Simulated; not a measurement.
Data:

CoO:
```
CELL_PARAMETERS angstrom
      3.16073     0.00000     0.00000
      0.00000     3.16073     0.00000
      0.00000     0.00000     4.22654
ATOMIC_POSITIONS crystal
  Co 0.00000 0.00000 0.00000
  O  0.50000 0.00000 0.25000
  Co 0.50000 0.50000 0.50000
  O  0.00000 0.50000 0.75000
```
The run is spin-polarised.

This is the PBEsol-relaxed structure.

Task: All from PBEsol (plane waves, PAW), unless another level is named. Predict the magnetic order.

Result: antiferromagnetic.

Space group I-4m2. The start of the workflow was typed in or built on a structure type; neither database checked (COD, Materials Project) lists it. It is not the phase usual at ambient conditions (space group No. 225). The PBEsol relaxation kept the symmetry of its start, as lowered by the spin order; whether a distortion lowers the energy is not shown. The final state is antiferromagnetic, chosen from 5 collinear starts compared on coarse meshes (ties went to the first, and starts can fall back to one state), not a proven ground state. No Hubbard U is applied.

Potentials: the earlier of the program's two PAW sets. The files were generated under PBE; for other functionals the program regenerates the frozen cores, and for LDA and PBEsol the local potential too.
